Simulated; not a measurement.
**BaZrO$_{3}$ in the program, single run**

Input:

```yaml
crystal:
  lattice:
    - [4.278365, 0.0, 0.0]
    - [0.0, 4.278365, 0.0]
    - [0.0, 0.0, 4.278365]
  atoms:
    - { symbol: Ba, position: [0.0, 0.0, 0.0] }
    - { symbol: Zr, position: [0.5, 0.5, 0.5] }
    - { symbol: O, position: [0.5, 0.5, 0.0] }
    - { symbol: O, position: [0.0, 0.5, 0.5] }
    - { symbol: O, position: [0.5, 0.0, 0.5] }
  symmetry: { tolerance: 0.0003 }
kpoints:
  mp_grid: { grid: [4, 4, 4], shift: [0.5, 0.5, 0.5] }
magnetization:
  spin_polarized: false
scf:
  occupations: { method: fermi_dirac, width: 0.0637 }
hamiltonian:
  pseudopotentials: { kind: paw }
  xc: pbe
basis:
  ecutwfc: 420
output:
  forces: true
  stress: true
  eigenvalues: true
```

The command:

```bash
dft run input.yaml --threads 1 --pin off --max-ram 2560MiB --backend cpu --events-out ev --progress --plain --runs-dir out
```

Origin of the cell: a known structure type with other elements, at an estimated volume, so it need not be a known compound.

Output (shortened):

```
Pseudopotentials: kind: paw
Pseudopotential: Ba, paw, valence charge 10, recommended cutoff 420 eV (normal), Ba.paw
Pseudopotential: Zr, paw, valence charge 12, recommended cutoff 420 eV (normal), Zr.paw
Pseudopotential: O, paw, valence charge 6, recommended cutoff 420 eV (normal), O.paw
Functional definition: PBE
  exchange = pbe_x(kappa = kappa, mu = beta*pi^2/3)
  correlation = pbe_c(beta = beta)
Crystal: 5 atoms, lattice volume = 78.313 Å³
Basis set: ecut = 420 eV, 1551 PW (Γ), exchange–correlation on 60×60×60 points (8 copies of the dense FFT grid, shifted against one another)
Bands: 25, of which v1, the nominal top of the filled ones, is band 20 counted from 1 (19 counted from 0)
Symmetry: 48 space group operations
Space group: Pm-3m (ITA 221), of the structure as read, at distance tolerance 1.3e-3 Å
[… 7 lines left out …]
Initial density: superposition of atomic densities (neutral atoms: chi_scale 0, normalization atom), corrected by the library's trained network
Functional: x = pbe(κ = 0.804, μ = 0.219515), c = pbe(β = 0.066725)
SCF iter   1: F=—  HF=-11844.659069 eV  Δρ=8.98e-4  dr2=2.67e-4
SCF iter   2: F=—  HF=-11844.659141 eV  Δρ=4.53e-4  dr2=9.03e-5
SCF iter   3: F=—  HF=-11844.659279 eV  Δρ=4.54e-4  dr2=1.27e-4  defer=2
SCF iter   4: F=—  HF=-11844.659251 eV  Δρ=6.90e-5  dr2=1.09e-6
SCF iter   5: F=—  HF=-11844.659254 eV  Δρ=1.82e-5  dr2=2.60e-7
SCF iter   6: F=-11844.659254 eV  HF=-11844.659254 eV  Δρ=6.45e-6  dr2=4.07e-8
SCF 1 converged in 6 iterations: F = -11844.659254 eV  dr2 = 4.07e-8
SCF converged after 6 iterations
Free energy (F): -11844.659254 eV
Harris-Foulkes:  -11844.659254 eV  (|F-HF|=3.53e-8)
Internal energy: -11844.659254 eV  (E = F + TS)
E sigma→0 (E₀):  -11844.659254 eV
Fermi energy:    10.807921 eV
--- Per-component energies (eV) ---
  E_band       = -125.247931
  E_kinetic    = 1026.453572
  E_local      = -2009.561517  (includes V_loc(G=0)·N_el)
  E_nonlocal   = 275.601904
  E_hartree    = 707.706296
  E_xc         = -554.214281
  E_vxc        = -612.937755  (∫ρ·V_xc dr)
  E_paw        = -8651.668843  (= ΣΔE_a)
  E_vpaw       = -220.217857  (= ΣTr[D̂ρ^β])
  E_aug_tail   = 0.007257  (compensation charges beyond the density's cutoff)
  E_ewald      = -2638.983642
  E_smearing   = -0.000000  (= −TS)
  Σ components = -11844.659254   (vs F -11844.659254, Δ=0.00e0)
--- Forces (eV/Å), atoms counted from 1 ---
  atom   1  Ba    -0.000000     0.000000     0.000000
  atom   2  Zr     0.000000    -0.000000     0.000000
  atom   3  O      0.000000     0.000000    -0.000000
  atom   4  O      0.000000     0.000000     0.000000
  atom   5  O      0.000000    -0.000000    -0.000000
  max |Σ_I F_I| component: 0.0 eV/Å
--- Stress (GPa, compression-positive) ---
       -4.996317      -0.000000      -0.000000
       -0.000000      -4.996317       0.000000
        0.000000       0.000000      -4.996317
  P = ⅓ Tr σ = -4.9963 GPa (-49.963 kbar)
```

Time: 1.4 s of wall time on 1 CPU thread(s) of a shared host, from the program's own first density.
